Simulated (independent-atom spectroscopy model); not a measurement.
Peak areas are calculated for a homogeneous solid (computed cross sections, dipole angular factors, TPP-2M paths, tabulated binding energies of the elements, no chemical shifts). The TPP-2M gap parameter is set to 0, which shortens the paths if the solid is an insulator. Listed are full shells bound by more than 14 eV, with kinetic energy above 150 eV and area above 1 % of the strongest (a doublet is listed only if both partners pass the cuts on binding and kinetic energy, and then whole if its stronger partner passes 1 %); Auger lines and the 2s levels of N, O and F are left out, and shallow levels are bands in real solids. Conditions: photon energy 1253.6 eV, 60° between source and analyser; density 7.09 g/cm³.

Q: Every element of the compound shows at least one peak. Which elements are present, and in what ratio?

| binding energy (eV) | relative intensity |
| --- | --- |
| 20.0 | 4.7 |
| 36.0 | 1.6 |
| 50.9 | 14.1 |
| 55.7 | 7.2 |
| 72.6 | 10.8 |
| 87.1 | 6.6 |
| 117.8 | 13.4 |
| 142.6 | 55.7 |
| 271.0 | 17.7 |
| 286.0 | 7.6 |
| 335.2 | 100.0 |
| 340.5 | 68.6 |
| 378.6 | 6.4 |
| 532.3 | 58.5 |
| 559.9 | 28.0 |
| 671.6 | 18.6 |

In this model the signal per atom, relative to the largest, is 1.00 for the peak at 142.6, 0.898 for the peak at 335.2, 0.0801 for the peak at 117.8.

A: GdAl₃Pd₂. Assignments: 20.0 Gd 5p, 36.0 Gd 5s, 50.9 Pd 4p3/2, 55.7 Pd 4p1/2, 72.6 Al 2p, 87.1 Pd 4s, 117.8 Al 2s, 142.6 Gd 4d, 271.0 Gd 4p3/2, 286.0 Gd 4p1/2, 335.2 Pd 3d5/2, 340.5 Pd 3d3/2, 378.6 Gd 4s, 532.3 Pd 3p3/2, 559.9 Pd 3p1/2, 671.6 Pd 3s. Intensity over signal per atom gives Gd 55.7/1.00 ≈ 56, Pd 100.0/0.898 ≈ 110, Al 13.4/0.0801 ≈ 170, in the ratio 1 : 2 : 3.
